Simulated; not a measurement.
The relaxed structure here is a generated cell of BAs: the first start was made by a random draw of sites in a space group, and the end was not matched to a known phase here, so it may be hypothetical. Known forms of BAs include space group No. 216.

A relaxed structure of BAs. Space group P4/mmm (No. 123). The numbers are results of PBE (plane waves to 420 eV, PAW, scalar-relativistic), not measurements.

```cif
data_As4B4
_chemical_formula_sum 'As4 B4'
_space_group_name_H-M_alt 'P 1'
_space_group_IT_number 1
_cell_length_a 5.69909
_cell_length_b 5.69909
_cell_length_c 4.98868
_cell_angle_alpha 90.000
_cell_angle_beta 90.000
_cell_angle_gamma 90.000
loop_
_space_group_symop_operation_xyz
  'x, y, z'
loop_
_atom_site_label
_atom_site_type_symbol
_atom_site_fract_x
_atom_site_fract_y
_atom_site_fract_z
_atom_site_occupancy
As1 As 0.00000 0.50000 0.72912 1
As2 As 0.50000 0.00000 0.72912 1
As3 As 0.00000 0.50000 0.27088 1
As4 As 0.50000 0.00000 0.27088 1
B1 B 0.78196 0.00009 0.00000 1
B2 B 0.21804 0.99991 0.00000 1
B3 B 0.00009 0.21804 0.00000 1
B4 B 0.99991 0.78196 0.00000 1
```

- Volume per atom = 20.25 Å³
- Band gap = no gap (metallic)
- Density of states at the Fermi level = about 0.22 states/eV/atom (0.05 eV Fermi–Dirac broadening, 8×8×9 k-mesh)
- Shortest distances = B–B 1.76 Å; As–B 2.10 Å; As–As 2.29 Å
- k-mesh = 8×8×9

No spin polarisation in the result.

The run could not lose the symmetry of its start: the end is stationary, and may be a saddle point rather than a minimum.
